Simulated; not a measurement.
Here is the system:

CuF₂:
```yaml
crystal:
  lattice:
    - [3.09226, 0.00000, 0.00000]
    - [0.00000, 4.66043, 0.00000]
    - [-3.08985, 0.00000, 4.66055]
  atoms:
    - { symbol: Cu, position: [0.50000, 0.50000, 0.50000] }
    - { symbol: Cu, position: [0.50000, 0.00000, 0.00000] }
    - { symbol: F, position: [0.80463, 0.19533, 0.80468] }
    - { symbol: F, position: [0.19537, 0.80467, 0.19532] }
    - { symbol: F, position: [0.19537, 0.69533, 0.69532] }
    - { symbol: F, position: [0.80463, 0.30467, 0.30468] }
```
The run is spin-polarised.

This is the PBEsol-relaxed structure.

### Question
All from PBEsol (plane waves, PAW), unless another level is named. Give the magnetic order.

### Answer
ferromagnetic.

Space group P4_2/mnm (rutile). The first step of the workflow began from a Materials Project structure, measured or hypothetical; the Crystallography Open Database copy checked does not list it. COD files the formula under space group No. 14, so this cell is another polymorph or a model. Whether it is the stable phase at ambient conditions was not checked. The PBEsol-relaxed cell is rutile to within a tiny monoclinic (P2_1/c) distortion; its stability against distortions is not shown here. Spin order of the final state: ferromagnetic, chosen from 2 collinear starts compared on coarse meshes (ties went to the first, and starts can fall back to one state), not a proven ground state. No Hubbard U is applied, and the state comes out metallic; real CuF₂ is a Jahn–Teller-distorted, antiferromagnetic insulator.

Potentials: the later of the program's two PAW sets.
